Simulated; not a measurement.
The relaxed structure here is a generated cell of Y3Ge: the first start was made by placing the elements on the sites of a structure type, and the end was not matched to a known phase here, so it may be hypothetical.

A relaxed structure of Y$_{3}$Ge. Space group Pm-3n (No. 223), A15 (Cr3Si type). All values below come from r2SCAN (plane waves to 500 eV, PAW, scalar-relativistic).

```xyz
8
Lattice="5.9707 0.0000 0.0000 0.0000 5.9707 0.0000 0.0000 0.0000 5.9707" Properties=species:S:1:pos:R:3 pbc="T T T"
Y      1.4927     0.0000     2.9854
Y      4.4780     0.0000     2.9854
Y      0.0000     2.9854     1.4927
Y      0.0000     2.9854     4.4780
Y      2.9854     1.4927     0.0000
Y      2.9854     4.4780     0.0000
Ge     0.0000     0.0000     0.0000
Ge     2.9854     2.9854     2.9854
```

```json
{
 "volume_per_atom": "26.61 Å³",
 "band_gap": "no gap (metallic)",
 "Density of states at the Fermi level": "about 1.1 states/eV/atom (0.05 eV Fermi–Dirac broadening, 8×8×8 k-mesh)",
 "shortest_distances": "Y–Y 2.99 Å; Ge–Y 3.34 Å",
 "k-mesh": "8×8×8"
}
```

The calculation was run without spin polarisation, so it doesn't test for magnetism.

The run could not lower the symmetry of its start; a shaken copy of this end point relaxes with r2SCAN to C2/c (No. 15), 0.01 eV/atom lower.
